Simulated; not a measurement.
**A Si vacancy in α-quartz SiO2, 71 atoms, charge 0**

A calculation with the program (PAW, plane waves); the settings stand in the input.

Input:

```yaml
crystal:
  lattice:
    - [9.901639, 0.000000, 0.000000]
    - [-4.950819, 8.575071, 0.000000]
    - [0.000000, 0.000000, 10.885880]
  atoms:
    - { symbol: Si, position: [0.226645, 0.988958, 0.169347] }
    - { symbol: Si, position: [0.271596, 0.018031, 0.648558] }
    - { symbol: Si, position: [0.244678, 0.511929, 0.157067] }
    - { symbol: Si, position: [0.218392, 0.478103, 0.645416] }
    - { symbol: Si, position: [0.772850, 0.012392, 0.183913] }
    - { symbol: Si, position: [0.728263, 0.993575, 0.663640] }
    - { symbol: Si, position: [0.715729, 0.486174, 0.181278] }
    - { symbol: Si, position: [0.742065, 0.514947, 0.668785] }
    - { symbol: Si, position: [0.018147, 0.271460, 0.350735] }
    - { symbol: Si, position: [0.989124, 0.226542, 0.829939] }
    - { symbol: Si, position: [0.993682, 0.728099, 0.335637] }
    - { symbol: Si, position: [0.012525, 0.772742, 0.815403] }
    - { symbol: Si, position: [0.478213, 0.218248, 0.353866] }
    - { symbol: Si, position: [0.512096, 0.244508, 0.842207] }
    - { symbol: Si, position: [0.515072, 0.741947, 0.330507] }
    - { symbol: Si, position: [0.486328, 0.715629, 0.817984] }
    - { symbol: Si, position: [0.248850, 0.248690, 0.999631] }
    - { symbol: Si, position: [0.262556, 0.769107, 0.992142] }
    - { symbol: Si, position: [0.260246, 0.747350, 0.498761] }
    - { symbol: Si, position: [0.769269, 0.262425, 0.007152] }
    - { symbol: Si, position: [0.747490, 0.260141, 0.500500] }
    - { symbol: Si, position: [0.754380, 0.754255, 0.999647] }
    - { symbol: Si, position: [0.765919, 0.765782, 0.499646] }
    - { symbol: O, position: [0.191762, 0.115388, 0.104687] }
    - { symbol: O, position: [0.269789, 0.146104, 0.548804] }
    - { symbol: O, position: [0.193642, 0.624249, 0.087821] }
    - { symbol: O, position: [0.188780, 0.619737, 0.608465] }
    - { symbol: O, position: [0.744770, 0.137362, 0.111127] }
    - { symbol: O, position: [0.703970, 0.131408, 0.607750] }
    - { symbol: O, position: [0.698003, 0.614801, 0.100913] }
    - { symbol: O, position: [0.697952, 0.638311, 0.609884] }
    - { symbol: O, position: [0.339835, 0.067423, 0.287242] }
    - { symbol: O, position: [0.402917, 0.101170, 0.752971] }
    - { symbol: O, position: [0.404253, 0.609807, 0.233795] }
    - { symbol: O, position: [0.365132, 0.553411, 0.744230] }
    - { symbol: O, position: [0.918987, 0.102318, 0.281383] }
    - { symbol: O, position: [0.848317, 0.062105, 0.779092] }
    - { symbol: O, position: [0.850494, 0.565974, 0.285411] }
    - { symbol: O, position: [0.906652, 0.613766, 0.739428] }
    - { symbol: O, position: [0.423873, 0.246368, 0.495435] }
    - { symbol: O, position: [0.410785, 0.276582, 0.942121] }
    - { symbol: O, position: [0.415750, 0.760484, 0.439798] }
    - { symbol: O, position: [0.407494, 0.776140, 0.918845] }
    - { symbol: O, position: [0.912346, 0.314725, 0.435248] }
    - { symbol: O, position: [0.926299, 0.307772, 0.927694] }
    - { symbol: O, position: [0.931023, 0.794379, 0.445457] }
    - { symbol: O, position: [0.909905, 0.799088, 0.919017] }
    - { symbol: O, position: [0.146123, 0.269603, 0.450560] }
    - { symbol: O, position: [0.115576, 0.191650, 0.894554] }
    - { symbol: O, position: [0.131522, 0.703784, 0.391493] }
    - { symbol: O, position: [0.137461, 0.744615, 0.888197] }
    - { symbol: O, position: [0.619857, 0.188642, 0.390806] }
    - { symbol: O, position: [0.624431, 0.193486, 0.911448] }
    - { symbol: O, position: [0.638462, 0.697859, 0.389395] }
    - { symbol: O, position: [0.614967, 0.697919, 0.898345] }
    - { symbol: O, position: [0.101348, 0.402722, 0.246295] }
    - { symbol: O, position: [0.067557, 0.339760, 0.712061] }
    - { symbol: O, position: [0.062194, 0.848164, 0.220189] }
    - { symbol: O, position: [0.102473, 0.918891, 0.717939] }
    - { symbol: O, position: [0.553512, 0.364968, 0.255032] }
    - { symbol: O, position: [0.609933, 0.404105, 0.765495] }
    - { symbol: O, position: [0.613856, 0.906554, 0.259878] }
    - { symbol: O, position: [0.566116, 0.850404, 0.713856] }
    - { symbol: O, position: [0.276793, 0.410637, 0.057159] }
    - { symbol: O, position: [0.246507, 0.423716, 0.503864] }
    - { symbol: O, position: [0.307908, 0.926113, 0.071640] }
    - { symbol: O, position: [0.314776, 0.912217, 0.563980] }
    - { symbol: O, position: [0.776282, 0.407373, 0.080420] }
    - { symbol: O, position: [0.760628, 0.415632, 0.559500] }
    - { symbol: O, position: [0.799175, 0.909746, 0.080311] }
    - { symbol: O, position: [0.794556, 0.930892, 0.553850] }
  symmetry: { detect: false }
kpoints:
  mp_grid: { grid: [1, 1, 1], shift: [0.25, 0.25, 0.25] }
hamiltonian:
  xc: pbesol
scf:
  occupations: { method: fermi_dirac, width: 0.01 }
neb:
  images: 5
  f_tol: 0.06
  max_iterations: 90
  relax_end_points: true
  final_atoms:
    - { symbol: Si, position: [0.226645, 0.988958, 0.169347] }
    - { symbol: Si, position: [0.264640, 0.264640, 0.500000] }
    - { symbol: Si, position: [0.244678, 0.511929, 0.157067] }
    - { symbol: Si, position: [0.218392, 0.478103, 0.645416] }
    - { symbol: Si, position: [0.772850, 0.012392, 0.183913] }
    - { symbol: Si, position: [0.728263, 0.993575, 0.663640] }
    - { symbol: Si, position: [0.715729, 0.486174, 0.181278] }
    - { symbol: Si, position: [0.742065, 0.514947, 0.668785] }
    - { symbol: Si, position: [0.018147, 0.271460, 0.350735] }
    - { symbol: Si, position: [0.989124, 0.226542, 0.829939] }
    - { symbol: Si, position: [0.993682, 0.728099, 0.335637] }
    - { symbol: Si, position: [0.012525, 0.772742, 0.815403] }
    - { symbol: Si, position: [0.478213, 0.218248, 0.353866] }
    - { symbol: Si, position: [0.512096, 0.244508, 0.842207] }
    - { symbol: Si, position: [0.515072, 0.741947, 0.330507] }
    - { symbol: Si, position: [0.486328, 0.715629, 0.817984] }
    - { symbol: Si, position: [0.248850, 0.248690, 0.999631] }
    - { symbol: Si, position: [0.262556, 0.769107, 0.992142] }
    - { symbol: Si, position: [0.260246, 0.747350, 0.498761] }
    - { symbol: Si, position: [0.769269, 0.262425, 0.007152] }
    - { symbol: Si, position: [0.747490, 0.260141, 0.500500] }
    - { symbol: Si, position: [0.754380, 0.754255, 0.999647] }
    - { symbol: Si, position: [0.765919, 0.765782, 0.499646] }
    - { symbol: O, position: [0.191762, 0.115388, 0.104687] }
    - { symbol: O, position: [0.269789, 0.146104, 0.548804] }
    - { symbol: O, position: [0.193642, 0.624249, 0.087821] }
    - { symbol: O, position: [0.188780, 0.619737, 0.608465] }
    - { symbol: O, position: [0.744770, 0.137362, 0.111127] }
    - { symbol: O, position: [0.703970, 0.131408, 0.607750] }
    - { symbol: O, position: [0.698003, 0.614801, 0.100913] }
    - { symbol: O, position: [0.697952, 0.638311, 0.609884] }
    - { symbol: O, position: [0.339835, 0.067423, 0.287242] }
    - { symbol: O, position: [0.402917, 0.101170, 0.752971] }
    - { symbol: O, position: [0.404253, 0.609807, 0.233795] }
    - { symbol: O, position: [0.365132, 0.553411, 0.744230] }
    - { symbol: O, position: [0.918987, 0.102318, 0.281383] }
    - { symbol: O, position: [0.848317, 0.062105, 0.779092] }
    - { symbol: O, position: [0.850494, 0.565974, 0.285411] }
    - { symbol: O, position: [0.906652, 0.613766, 0.739428] }
    - { symbol: O, position: [0.423873, 0.246368, 0.495435] }
    - { symbol: O, position: [0.410785, 0.276582, 0.942121] }
    - { symbol: O, position: [0.415750, 0.760484, 0.439798] }
    - { symbol: O, position: [0.407494, 0.776140, 0.918845] }
    - { symbol: O, position: [0.912346, 0.314725, 0.435248] }
    - { symbol: O, position: [0.926299, 0.307772, 0.927694] }
    - { symbol: O, position: [0.931023, 0.794379, 0.445457] }
    - { symbol: O, position: [0.909905, 0.799088, 0.919017] }
    - { symbol: O, position: [0.146123, 0.269603, 0.450560] }
    - { symbol: O, position: [0.115576, 0.191650, 0.894554] }
    - { symbol: O, position: [0.131522, 0.703784, 0.391493] }
    - { symbol: O, position: [0.137461, 0.744615, 0.888197] }
    - { symbol: O, position: [0.619857, 0.188642, 0.390806] }
    - { symbol: O, position: [0.624431, 0.193486, 0.911448] }
    - { symbol: O, position: [0.638462, 0.697859, 0.389395] }
    - { symbol: O, position: [0.614967, 0.697919, 0.898345] }
    - { symbol: O, position: [0.101348, 0.402722, 0.246295] }
    - { symbol: O, position: [0.067557, 0.339760, 0.712061] }
    - { symbol: O, position: [0.062194, 0.848164, 0.220189] }
    - { symbol: O, position: [0.102473, 0.918891, 0.717939] }
    - { symbol: O, position: [0.553512, 0.364968, 0.255032] }
    - { symbol: O, position: [0.609933, 0.404105, 0.765495] }
    - { symbol: O, position: [0.613856, 0.906554, 0.259878] }
    - { symbol: O, position: [0.566116, 0.850404, 0.713856] }
    - { symbol: O, position: [0.276793, 0.410637, 0.057159] }
    - { symbol: O, position: [0.246507, 0.423716, 0.503864] }
    - { symbol: O, position: [0.307908, 0.926113, 0.071640] }
    - { symbol: O, position: [0.314776, 0.912217, 0.563980] }
    - { symbol: O, position: [0.776282, 0.407373, 0.080420] }
    - { symbol: O, position: [0.760628, 0.415632, 0.559500] }
    - { symbol: O, position: [0.799175, 0.909746, 0.080311] }
    - { symbol: O, position: [0.794556, 0.930892, 0.553850] }
```

Launch command:

```sh
dft run in.yaml --threads 4 --pin off --max-ram 42750MiB --runs-dir r --events-out ev --progress --plain --backend cuda --devices 0, --max-vram 37GiB
```

The end of the output:

```
  atom  45  O      0.12498034    -0.00954588    -0.08107877
  atom  46  O     -0.03809331    -0.00111459    -0.00043046
  atom  47  O     -0.05245586    -0.00240411     0.02105708
  atom  48  O      0.28993101    -0.01730711     0.02074097
  atom  49  O      0.04027206     0.00832558     0.00347122
  atom  50  O      0.10860942     0.02947910     0.08478016
  atom  51  O      0.05003097    -0.02038851     0.09993219
  atom  52  O      0.14753698     0.00402127     0.03163618
  atom  53  O     -0.00955923     0.00744230     0.00096050
  atom  54  O     -0.17152999     0.00485910    -0.05151198
  atom  55  O     -0.02651796     0.01463702    -0.00260938
  atom  56  O      0.08391196    -0.00647427     0.01191281
  atom  57  O      0.08346011     0.02792712    -0.04027547
  atom  58  O      0.09752669     0.18866469    -0.15343153
  atom  59  O     -0.23441460     0.35995145    -0.04410965
  atom  60  O      0.09474923     0.10501609    -0.11123821
  atom  61  O     -0.03618635    -0.06780983     0.08655489
  atom  62  O      0.01735656    -0.01135626     0.02722693
  atom  63  O     -0.03151203    -0.06305963     0.06230314
  atom  64  O      0.00890763    -0.03501048     0.00560637
  atom  65  O     -0.22859446     0.17381145     0.07118221
  atom  66  O      0.00002979     0.01964887     0.01582112
  atom  67  O      0.29915354    -0.07083085     0.08774142
  atom  68  O      0.02154696    -0.03923000    -0.05542992
  atom  69  O     -0.01524256     0.03985968     0.04171749
  atom  70  O      0.03946281    -0.04994694    -0.04064213
  atom  71  O     -0.07763283     0.07161554     0.08520340
  max |Σ_I F_I| component: 3.54e-5 eV/Å
End of that report.
Error: NEB band stopped at iteration 90: every band force meets `neb.f_tol`, and the barrier is in doubt (`turns_back`), and no iteration is left for images to go back on the path: resume the band, or start a new one with more iterations (`neb.max_iterations`). If the run saves its iterations (`checkpoint.write`), a resume makes this one's close again, and those of its solves that it does not hold
a run's events are kept only if it was started with --events-out <file>, and are in that file
```

The run did not converge.

Run time: the PBEsol path search behind this (71 atoms in its input) lasted 23 min of wall time on one NVIDIA H100 GPU, with 4 threads of AMD EPYC 7R13. The host was shared, and the program was a development build.
